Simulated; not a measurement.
An elastic tensor (GPa, Voigt order, standard axes) from PBE (plane waves, PAW):

|  | 1 | 2 | 3 | 4 | 5 | 6 |
|---|---|---|---|---|---|---|
| 1 | 136 | 63.8 | 63.8 | 0.0 | 0.0 | 0.0 |
| 2 | 63.8 | 136 | 63.8 | 0.0 | 0.0 | 0.0 |
| 3 | 63.8 | 63.8 | 136 | 0.0 | 0.0 | 0.0 |
| 4 | 0.0 | 0.0 | 0.0 | 58.5 | 0.0 | 0.0 |
| 5 | 0.0 | 0.0 | 0.0 | 0.0 | 58.5 | 0.0 |
| 6 | 0.0 | 0.0 | 0.0 | 0.0 | 0.0 | 58.5 |

Problem. Which compound is it?
(A) AsSi31, I-43m (Pearson symbol cI64)
(B) Sn, diamond
(C) TaSi, rock salt
(D) InAs, rock salt

Solution. A, AsSi31, I-43m (Pearson symbol cI64)

The start of the workflow was typed in or built on a structure type; neither database checked (COD, Materials Project) lists it. Whether it is the stable phase at ambient conditions was not checked. The cell was relaxed with PBE under the symmetry of its start; whether a distortion lowers the energy is not shown. As this level gives no gap, shear constants depend on the k-mesh and smearing (Fermi–Dirac, 0.1 eV here).

Potentials: the later of the program's two PAW sets.
